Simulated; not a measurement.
An unnamed-code run. Input:

Unnamed-code input:
```yaml
crystal:
  lattice:
    - [3.2645653736, 0.0, 0.0]
    - [-1.6322826868, 2.8271965458, 0.0]
    - [0.0, 0.0, 6.9768832917]
  atoms:
    - { symbol: B, position: [0.5, 0.0, 0.5] }
    - { symbol: B, position: [0.0, 0.5, 0.1666666667] }
    - { symbol: B, position: [0.5, 0.5, 0.8333333333] }
    - { symbol: P, position: [0.5, 0.0, 0.0] }
    - { symbol: P, position: [0.0, 0.5, 0.6666666667] }
    - { symbol: P, position: [0.5, 0.5, 0.3333333333] }
kpoints:
  mp_grid: { grid: [10, 10, 4] }
hamiltonian:
  xc: r2scan
  dispersion: d4
  pseudopotentials: { kind: paw }
scf:
  occupations: { method: gaussian, width: 0.01 }
relax:
  f_tol: 0.002
  max_steps: 60
  cell: { stress_tol: 0.03 }
output: { eigenvalues: true }
```

Output (shortened):

```
Relaxation: its limit of steps is 60 (relax.max_steps)
Pseudopotentials: kind: paw
Pseudopotential: B, paw, valence charge 3
Pseudopotential: P, paw, valence charge 5
Functional definition: r2SCAN
Crystal: 6 atoms, lattice volume = 64.394 Å³
Basis set: ecut = 500 eV, 1603 PW (Γ), exchange–correlation on 96×96×216 points (64 copies of the dense FFT grid, shifted against one another)
Bands: 18, of which v1, the nominal top of the filled ones, is band 12 counted from 1 (11 counted from 0)
Symmetry: 12 space group operations
Space group: P6222 (ITA 180), of the structure as read, at distance tolerance 4.0e-5 Å
k-points: 42 of 400 (time reversal used)
PAW frozen core: B, regenerated for the run's functional
PAW frozen core: P, regenerated for the run's functional
Initial wavefunctions: pseudopotential atomic-orbital guess
Eigensolver: davidson
Functional: x = r2scan, c = r2scan; τ floored in thin density (d = 2e-4 eV/Å³)
SCF iter   1: F=—  HF=-2747.479176 eV  |F-HF|=—  |Δ(HF+E_count)|=         —  Δρ=6.96e-3  dr2=1.56e-2  dr2_τ=3.23e-1  ethr=1.77e-3  ⟨swp⟩=6.6  Hψ=4842  notcnv=0
all-band conjugate gradients solve this SCF's bands
preconditioner: auto → none
SCF iter   2: F=—  HF=-2747.628380 eV  |F-HF|=—  |Δ(HF+E_count)|=   1.49e-1  Δρ=4.20e-3  dr2=5.39e-3  dr2_τ=1.53e-4  ethr=6.49e-5  ⟨swp⟩=2.5  Hψ=1808  notcnv=0  defer=71
SCF iter   3: F=—  HF=-2747.631569 eV  |F-HF|=—  |Δ(HF+E_count)|=   3.19e-3  Δρ=1.03e-3  dr2=9.04e-4  dr2_τ=5.40e-5  ethr=2.25e-5  ⟨swp⟩=3.0  Hψ=1360  notcnv=0  defer=71
SCF iter   4: F=—  HF=-2747.631294 eV  |F-HF|=—  |Δ(HF+E_count)|=   2.75e-4  Δρ=3.71e-4  dr2=5.15e-5  dr2_τ=1.61e-6  ethr=3.77e-6  ⟨swp⟩=2.1  Hψ=1281  notcnv=0  defer=71
SCF iter   5: F=—  HF=-2747.631310 eV  |F-HF|=—  |Δ(HF+E_count)|=   1.66e-5  Δρ=1.65e-4  dr2=9.88e-6  dr2_τ=2.67e-7  ethr=2.15e-7  ⟨swp⟩=1.3  Hψ=801  notcnv=0  defer=71
SCF iter   6: F=—  HF=-2747.631314 eV  |F-HF|=—  |Δ(HF+E_count)|=   3.39e-6  Δρ=3.48e-5  dr2=5.21e-7  dr2_τ=1.53e-8  ethr=4.11e-8  ⟨swp⟩=2.2  Hψ=1192  notcnv=0  defer=71
SCF iter   7: F=-2747.631314 eV  HF=-2747.631314 eV  |F-HF|=4.45e-8  |Δ(HF+E_count)|=   2.61e-7  Δρ=1.49e-5  dr2=8.33e-8  dr2_τ=2.19e-9  ethr=4.17e-10  ⟨swp⟩=9.0  Hψ=3415  notcnv=0
SCF 1 converged in 7 iterations: F = -2747.631314 eV  dr2 = 8.33e-8
relax step   1: F+E_penalty+E_count = -2747.63131404 eV  Δ(F+E_penalty+E_count) = +0.000e0 eV  max|allowed force component| = 1.419e-16 eV/Å  Δτ_max = 0.0000 Å  P = -0.009 GPa  Ω = 64.394 Å³  (7 SCF iters, dr2 threshold 1.00e-7 eV, accepted)
Crystal: 6 atoms, lattice volume = 64.394 Å³
Initial density: handed on by an earlier stage of this run
Initial wavefunctions: pseudopotential atomic-orbital guess (no wavefunctions were taken with the density)
iter 1 solved again at ethr=2.62e-7 eV; its pass at ethr=3.10e-3 eV (dr2=6.30e-5 eV) is discarded
SCF iter   1: F=—  HF=-2747.631315 eV  |F-HF|=—  |Δ(HF+E_count)|=         —  Δρ=1.49e-5  dr2=8.15e-8  dr2_τ=2.25e-9  ethr=2.62e-7  ⟨swp⟩=3.0  Hψ=7092  notcnv=0
preconditioner: auto → none
SCF iter   2: F=—  HF=-2747.631314 eV  |F-HF|=—  |Δ(HF+E_count)|=   9.58e-7  Δρ=7.56e-6  dr2=1.94e-8  dr2_τ=4.41e-10  ethr=3.39e-10  ⟨swp⟩=2.5  Hψ=1248  notcnv=0
SCF iter   3: F=—  HF=-2747.631314 eV  |F-HF|=—  |Δ(HF+E_count)|=   1.34e-8  Δρ=4.68e-7  dr2=8.57e-11  dr2_τ=1.45e-11  ethr=8.08e-11  ⟨swp⟩=2.2  Hψ=1272  notcnv=0
SCF iter   4: F=-2747.631314 eV  HF=-2747.631314 eV  |F-HF|=8.64e-12  |Δ(HF+E_count)|=  5.59e-11  Δρ=1.51e-7  dr2=1.70e-11  dr2_τ=1.04e-12  ethr=1.00e-12  ⟨swp⟩=6.1  Hψ=3286  notcnv=0
SCF 2 converged in 4 iterations: F = -2747.631314 eV  dr2 = 1.70e-11
relax step   2: F+E_penalty+E_count = -2747.63131405 eV  Δ(F+E_penalty+E_count) = -7.967e-9 eV  max|allowed force component| = 9.271e-17 eV/Å  Δτ_max = 0.0000 Å  P = -0.010 GPa  Ω = 64.394 Å³  stress off target by 1.88e-2 GPa  SCF on the basis re-selected at this cell (its energy is not comparable with the rows above)  (4 SCF iters)
basis re-selected at this cell: Δ(F+E_penalty+E_count) = -7.967e-9 eV, ΔP = -0.001 GPa vs the last step
the relaxation is at rest under the 12 symmetry operations that the run kept from its start: a minimum is not shown …
SCF converged after 4 iterations
Stability not checked (too_few_readings)
Free energy (F): -2747.631314 eV
Harris-Foulkes:  -2747.631314 eV  (|F-HF|=8.64e-12)
Internal energy: -2747.631314 eV  (E = F + TS)
E sigma→0 (E₀):  -2747.631314 eV
Fermi energy:    11.208928 eV
--- Per-component energies (eV) ---
  E_band       = 87.666829
  E_kinetic    = 362.381321
  E_local      = -131.160050  (includes V_loc(G=0)·N_el)
  E_nonlocal   = 133.043830
  E_hartree    = 31.947932
  E_xc         = -272.725056
  E_vxc        = -323.524997  (∫ρ·V_xc dr)
  E_paw        = -1967.185935  (= ΣΔE_a)
  E_vpaw       = -31.630841  (= ΣTr[D̂ρ^β])
  E_aug_tail   = -0.000003  (compensation charges beyond the density's cutoff)
  E_vtau       = 14.661710  (kinetic-family band-sum trace: ∫τ·v_τ [+ j·A + Jᵃ·Aᵃ] dr)
  E_ewald      = -902.733956
  E_disp       = -0.871545  (pairwise vdW)
  E_core_change = -0.327853  (= ΣΔE_core)
  E_smearing   =  0.000000  (= −TS)
  E_closure    =  0.000000  (closes the sum)
  Σ components = -2747.631314   (vs F -2747.631314, Δ=0.00e0)
  [band-id]    e_kinetic+e_local+e_nonlocal+2·e_hartree+e_vxc+e_vpaw+e_augmentation_tail+e_vtau = 87.666835   (vs E_band 87.666829, Δ=6.41e-6)
--- Forces (eV/Å), atoms counted from 1 ---
  atom   1  B      0.00000000     0.00000000     0.00000000
  atom   2  B      0.00000000     0.00000000     0.00000000
  atom   3  B      0.00000000     0.00000000     0.00000000
  atom   4  P      0.00000000     0.00000000     0.00000000
  atom   5  P      0.00000000     0.00000000     0.00000000
  atom   6  P      0.00000000     0.00000000     0.00000000
  max |Σ_I F_I| component: 1.11e-16 eV/Å
--- Stress (GPa, compression-positive) ---
       -0.005433       0.000000       0.000000
        0.000000      -0.005433       0.000000
        0.000000       0.000000      -0.018807
  P = ⅓ Tr σ = -0.0099 GPa (-0.099 kbar)
  The stress holds the Pulay correction. Without it, at fixed plane waves, as pw.x and ABINIT print it: P = -0.0332 GPa
  The stress includes an estimate of the error left by incomplete SCF convergence (largest component  0.0000 GPa …
--- Band table (eV; the first three rows and the last of 42) ---
  k-point 0: bands = ["-6.4683", "-3.6574", "-3.6574", "4.4902", "4.4902", "6.1993", "8.5874", "8.5874", "9.7981", "9.7981", "10.0865", "11.1166", "13.8080", "13.8080", "14.4523", "14.4523", "15.2114", "15.2114"]
  k-point 1: bands = ["-6.2901", "-4.8750", "-2.1490", "2.1888", "6.3621", "6.8834", "7.6139", "9.4438", "9.7669", "10.0176", "10.0616", "10.5570", "13.6092", "13.6744", "14.3524", "14.4729", "15.8024", "15.9771"]
  k-point 2: bands = ["-5.7571", "-5.7571", "-0.8858", "0.6490", "6.8431", "6.8431", "9.0391", "9.0391", "9.6922", "9.8715", "9.8715", "10.3712", "13.4093", "13.7865", "14.0682", "15.3060", "15.3060", "15.4369"]
  k-point 41: bands = ["-2.2519", "-1.7318", "-0.9354", "0.4521", "2.4662", "2.9786", "4.2667", "4.3237", "5.2500", "5.2783", "7.8218", "8.2062", "14.2966", "15.1896", "15.3858", "15.7595", "16.6005", "16.7879"]
  band table: 18 of 18 bands, residual norms ≤ 1.0e-3 eV
--- Relaxed structure (1 steps of the walk, 1 accepted, 1 SCFs on fresh bases) ---
  F+E_penalty+E_count = -2747.63131405 eV   max|allowed force component| = 9.271e-17 eV/Å   (the final SCF, on the basis selected at the relaxed cell)
to start a new deck from the relaxed geometry:
  cell:  # Å, volume = 64.3936 Å³
    - [3.26456537356961, 0.0, 0.0]
    - [-1.632282686784805, 2.8271965458263186, 0.0]
    - [0.0, 0.0, 6.9768832917]
  atoms:
    - { symbol: B, position: [0.5, 0.0, 0.5] }
    - { symbol: B, position: [-5.551115123125783e-17, 0.4999999999999999, 0.16666666666666666] }
    - { symbol: B, position: [0.49999999999999994, 0.4999999999999999, 0.8333333333333331] }
    - { symbol: P, position: [0.5, 0.0, 0.0] }
    - { symbol: P, position: [-5.551115123125783e-17, 0.4999999999999999, 0.6666666666666666] }
    - { symbol: P, position: [0.49999999999999994, 0.4999999999999999, 0.3333333333333333] }
```

Cost: roughly 11 core-seconds on shared cores.

Space group P6_222. The start of the workflow was typed in or built on a structure type; neither database checked (COD, Materials Project) lists it. It is not the phase usual at ambient conditions (space group No. 216). The cell was relaxed with r²SCAN+D4 under the symmetry of its start; whether a distortion lowers the energy is not shown.

Potentials: the later of the program's two PAW sets.

The unnamed code is a plane-wave DFT program.
